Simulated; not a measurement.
**RaCd (NaTl-type structure)**

Method: PBEsol, scalar-relativistic; no spin polarisation; PAW, 600 eV, Γ-centred 6×6×6 mesh, 0.05 eV Gaussian smearing. The datasets are the program's generated set soft_2.

```
Ra Cd
1.0
     0.00000    4.15080    4.15080
     4.15080    0.00000    4.15080
     4.15080    4.15080    0.00000
Ra Cd
2 2
Direct
  0.75000 0.75000 0.75000
  0.50000 0.50000 0.50000
  0.00000 0.00000 0.00000
  0.25000 0.25000 0.25000
```

The start was a prototype's sites filled with these elements, not a measured cell.

At this volume the pressure is -0.92 GPa; it isn't quite the equilibrium of this level of theory.

The cell has space group Fd-3m (read at 0.01 Å). In it the stress is -0.92, -0.92, -0.92, 0.00, 0.00, 0.00 GPa and the largest force component 0.000 eV/Å. Each change below starts from this cell, without further relaxation. Stress is in GPa, positive in compression, in the order xx, yy, zz, yz, xz, xy; energies are counted from the cell above and are free energies with the smearing's entropy, which match forces and stress in a metal.

Problem. One atom was moved along a Cartesian axis, and these forces appeared. Which atom, and about how far?
```
atom  Fx (eV/Å)     Fy     Fz
 Ra1     -0.005  0.000  0.000
 Ra2      0.214  0.000  0.000
 Cd3      0.068  0.000  0.000
 Cd4     -0.277  0.000  0.000
```

Solution. Atom 4 (Cd) is moved by 0.20 Å along x; the energy changes by 27.2 meV per cell.

Problem. What stress follows from an engineering strain of -2 % in yy, atoms carried along?

Solution. -0.53, -0.51, -0.53, 0.00, 0.00, 0.00 GPa; the energy changes by -13.1 meV per cell.
The change of the stress over the strain gives a clamped-atom stiffness of about 21 GPa for this component, a secant value that lies under the elastic constant in tension and over it in compression, by several per cent for each per cent of strain.

No spin–orbit coupling, a notable omission for heavy elements.

Time and hardware: 3 timed runs behind this (PBEsol single point; inputs of 4 atoms) took 7.4 to 14 s of wall time each, on 4 threads (processor not recorded). The program was a development build.
